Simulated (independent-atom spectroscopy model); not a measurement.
Model calculation of the angle-resolved photoelectron peak ratio of a uniform film on a substrate, with effective attenuation lengths from TPP-2M inelastic mean free paths (nominal band gaps) corrected for elastic scattering by the single-scattering albedo, Dirac-Hartree-Slater cross sections, magic-angle geometry in the dipole approximation. Angles are from the surface normal. Film Fe (6.95 g/cm³) on SrTiO₃ (5.12 g/cm³), photon energy 5414.7 eV, peaks Fe 2s (film) and Ti 1s (substrate).

Attenuation lengths: 5.24 nm for the film peak in the film, 0.711 nm for the substrate peak in the film and 0.856 nm in the substrate.

Problem. The model is R = R∞·[1 − exp(−d/(L_f cos θ))]/exp(−d/(L_s cos θ)), with L_f and L_s the lengths of the film and substrate peaks in the film, and R∞ = 3.060 the ratio of the two bulk signals. How thick is the film?

| emission angle (°) | film/substrate ratio |
| --- | --- |
| 0 | 2.07 |
| 10 | 2.14 |
| 20 | 2.39 |
| 30 | 2.92 |
| 40 | 4.00 |
| 45 | 4.99 |
| 50 | 6.59 |
| 55 | 9.41 |

Solution. d = 0.98 nm. At normal emission 1 − exp(−d/L_f) = 0.170 and exp(−d/L_s) = 0.252, which gives R ≈ 2.07.
